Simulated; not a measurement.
Contact densities of ZrCd3 against volume

```yaml
crystal:
  lattice:
    - [4.41510, 0.00000, 0.00000]
    - [0.00000, 4.41510, 0.00000]
    - [0.00000, 0.00000, 4.30700]
  atoms:
    - { symbol: Zr, position: [0.00000, 0.00000, 0.00000] }
    - { symbol: Cd, position: [0.00000, 0.50000, 0.50000] }
    - { symbol: Cd, position: [0.50000, 0.00000, 0.50000] }
    - { symbol: Cd, position: [0.50000, 0.50000, 0.00000] }
```

Atoms are numbered in the order listed.

The conventional cell has a = 4.415 Å, b = 4.415 Å, c = 4.307 Å, α = 90.00°, β = 90.00°, γ = 90.00°. Zr (atom 1) has 12 Cd at 3.08 to 3.12 Å as nearest neighbours. Cd (atom 2) is surrounded by 4 Zr at 3.08 Å and 8 Cd at 3.08 to 3.12 Å. Around Cd (atom 4) lie 8 Cd at 3.08 Å and 4 Zr at 3.12 Å.

The cell is COD entry 2106135, as deposited and not checked against the literature; nothing was relaxed.

Computed with DFT, PBEsol, all-electron PAW with datasets made for the crystal, scalar-relativistic.

Sampling and basis: a Γ-centred 9×9×10 k mesh, Fermi–Dirac smearing of 0.05 eV, cutoff 260 eV (chosen by the program for this cell), no spin polarisation.

The contact density is the mean electron density over the nuclear volume; its changes follow the s electrons' response to bonding and compression. Changes below are taken from the unscaled cell, where it is 489764 e/Å³ at Zr1, 1.0344e+06 e/Å³ at Cd2, 1.0344e+06 e/Å³ at Cd4.

The datasets are made afresh for each cell, so very small changes are uncertain.

Problem. Tabulate the changes with volume.

Solution. 
```json
{"V/V(cell)": "0.9400", "P (GPa)": "3.5", "Δρ(0) Zr1 (e/Å³)": "0.44", "Δρ(0) Cd2 (e/Å³)": "3.38", "Δρ(0) Cd4 (e/Å³)": "3.27"}
{"V/V(cell)": "0.9600", "P (GPa)": "1.3", "Δρ(0) Zr1 (e/Å³)": "0.28", "Δρ(0) Cd2 (e/Å³)": "2.15", "Δρ(0) Cd4 (e/Å³)": "2.08"}
{"V/V(cell)": "0.9800", "P (GPa)": "-0.6", "Δρ(0) Zr1 (e/Å³)": "0.13", "Δρ(0) Cd2 (e/Å³)": "1.03", "Δρ(0) Cd4 (e/Å³)": "0.99"}
{"V/V(cell)": "0.9900", "P (GPa)": "-1.4", "Δρ(0) Zr1 (e/Å³)": "0.06", "Δρ(0) Cd2 (e/Å³)": "0.50", "Δρ(0) Cd4 (e/Å³)": "0.48"}
{"V/V(cell)": "1.0000", "P (GPa)": "-2.2", "Δρ(0) Zr1 (e/Å³)": "0.00", "Δρ(0) Cd2 (e/Å³)": "0.00", "Δρ(0) Cd4 (e/Å³)": "0.00"}
{"V/V(cell)": "1.0100", "P (GPa)": "-3.0", "Δρ(0) Zr1 (e/Å³)": "-0.07", "Δρ(0) Cd2 (e/Å³)": "-0.49", "Δρ(0) Cd4 (e/Å³)": "-0.47"}
{"V/V(cell)": "1.0200", "P (GPa)": "-3.7", "Δρ(0) Zr1 (e/Å³)": "-0.12", "Δρ(0) Cd2 (e/Å³)": "-0.93", "Δρ(0) Cd4 (e/Å³)": "-0.89"}
{"V/V(cell)": "1.0400", "P (GPa)": "-5.1", "Δρ(0) Zr1 (e/Å³)": "-0.25", "Δρ(0) Cd2 (e/Å³)": "-1.80", "Δρ(0) Cd4 (e/Å³)": "-1.73"}
{"V/V(cell)": "1.0600", "P (GPa)": "-6.2", "Δρ(0) Zr1 (e/Å³)": "-0.38", "Δρ(0) Cd2 (e/Å³)": "-2.62", "Δρ(0) Cd4 (e/Å³)": "-2.52"}
```

Cost: 9 timed runs behind this (inputs of 4 atoms) took 30 to 59 s of wall time each (median 37 s), on one thread of Arm Neoverse V1 or Arm Neoverse V2. Launch command: `dft run input.yaml --threads 1 --pin off --max-ram 4096MiB --backend cpu --events-out ev --progress --plain --runs-dir out`. The hosts were shared, so the times are rough. The program was a development build.
